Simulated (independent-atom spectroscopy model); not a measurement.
Model calculation of the angle-resolved photoelectron peak ratio of a uniform film on a substrate, with effective attenuation lengths from TPP-2M inelastic mean free paths (nominal band gaps) corrected for elastic scattering by the single-scattering albedo, Dirac-Hartree-Slater cross sections, magic-angle geometry in the dipole approximation. Angles are from the surface normal. Film WSe₂ (8.31 g/cm³) on Si (2.33 g/cm³), photon energy 1253.6 eV, peaks W 4d5/2 (film) and Si 2s (substrate).

Attenuation lengths: 1.52 nm for the film peak in the film, 1.63 nm for the substrate peak in the film and 2.33 nm in the substrate.

Q: The model is R = R∞·[1 − exp(−d/(L_f cos θ))]/exp(−d/(L_s cos θ)), with L_f and L_s the lengths of the film and substrate peaks in the film, and R∞ = 1.781 the ratio of the two bulk signals. How thick is the film?

```
emission angle (°)  film/substrate ratio
                 0                  6.65
                10                  6.84
                20                  7.51
                30                  8.87
                40                  11.6
                45                  14.0
                50                  17.8
                55                  24.2
```

A: d = 2.5 nm. At normal emission 1 − exp(−d/L_f) = 0.807 and exp(−d/L_s) = 0.216, which gives R ≈ 6.65.
